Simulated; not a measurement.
**antiCdI2-structured Na2Te**

Level of theory: DFT, PBE, scalar-relativistic, no spin polarisation; plane waves to 420 eV with PAW datasets, 8×8×8 k-mesh, Gaussian smearing of 0.05 eV. The datasets are the program's generated set soft_2.

```
Na Te
1.0
     4.99442    0.00000    0.00000
    -2.49721    4.32529    0.00000
     0.00000    0.00000    5.11324
Na Te
2 1
Direct
  0.33333 0.66667 0.21224
  0.66667 0.33333 0.78776
  0.00000 0.00000 0.00000
```

The start was a prototype's sites filled with these elements. The Crystallography Open Database lists the compound in space group Fm-3m, so this is a trial structure.

The run above is the reference. The same cell was run again with other input settings; several of them aren't fit for production, so the rows show the settings' effect and aren't properties of the material.

```tsv
keys changed	outcome	ΔE (meV/atom)	P (GPa)	gap on the mesh (eV)	cell moment (μB)	largest force component (eV/Å)	SCF iterations	rough core-seconds	new warnings
none (reference)	converged	0.0	0.0	1.12	–	0.000	–	–	–
basis.ecutwfc: 420 → "600 eV"	converged	-0.7	0.0	1.12	–	0.001	7	15	–
basis.ecutwfc: 420 → "25.7 Ry"	converged	2.4	0.0	1.12	–	0.000	7	6	cutoff below recommended
scf.convergence.dr2_threshold: 1e-11	converged	0.0	0.0	1.12	–	0.000	10	10	–
scf.occupations.width: 0.05 → null; scf.occupations.method: "gaussian" → "tetrahedron"	converged	0.0	0.0	1.12	–	0.000	7	10	band table not solved further; tetrahedron derivatives may miss energy slope
```

These changes also left energy (to 0.1 meV/atom), pressure, gap, moment and forces as in the reference: crystal.symmetry: {"detect": false}.

ΔE is the energy with the smearing extrapolated to zero. It is left out where the change alters the Hamiltonian or the spin treatment. The varied runs start from atomic densities (corrected by the program's trained start where that serves), with the default search for lower states unless a row changes it.

What happens with these changes: basis.ecutwfc: 420 → "33.1 Ry"?

outcome converged, ΔE (meV/atom) -0.2, P (GPa) 0.0, gap on the mesh (eV) 1.12, largest force component (eV/Å) 0.000, SCF iterations 7, rough core-seconds 8.

3 further runs (cut off, refused for memory, with changed atoms or starts, or in doubt) are left out.

Of the reference: Semilocal functionals underestimate band gaps, commonly by a third or more. No spin–orbit coupling, a notable omission for heavy elements.

Hardware for the timed runs behind this: 2 threads of Arm Neoverse V1. The hosts were shared with other jobs. The program was a development build.
